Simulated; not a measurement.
Consider the following.

LaPd3:
```cif
data_LaPd3
_chemical_formula_sum 'La1 Pd3'
_space_group_name_H-M_alt 'Pm-3m'
_space_group_IT_number 221
_space_group_name_Hall '-P 4 2 3'
_cell_length_a 4.23053
_cell_length_b 4.23053
_cell_length_c 4.23053
_cell_angle_alpha 90.000
_cell_angle_beta 90.000
_cell_angle_gamma 90.000
loop_
_atom_site_label
_atom_site_type_symbol
_atom_site_symmetry_multiplicity
_atom_site_Wyckoff_symbol
_atom_site_fract_x
_atom_site_fract_y
_atom_site_fract_z
_atom_site_occupancy
La1 La 1 a 0.00000 0.00000 0.00000 1
Pd1 Pd 3 c 0.00000 0.50000 0.50000 1
```

This is the PBE-relaxed structure.

### Question
All from DFT-PBE with PAW potentials, unless another level is named. Estimate the density of states at the Fermi level.

### Answer
0.26 states/eV per atom (mean over ±0.08 eV).

### Question
What about the formation energy from the elements (no fitted shifts)?

### Answer
-0.80 eV/atom.

### Question
Give the gap with spin–orbit coupling.

### Answer
none (metallic).

The first step of the workflow began from a Materials Project structure, measured or hypothetical; the Crystallography Open Database files this formula in space group No. 221, but the cells were not matched. Its standing as an ambient phase is unchecked. Symmetry was held in the PBE relaxation; of distortions, only those at the zone centre were tested. The run is not spin-polarised. The references are the lowest solids computed at this level, not always the standard phases. Spin–orbit coupling is left out wherever it is not named.

Potentials: the later of the program's two PAW sets.
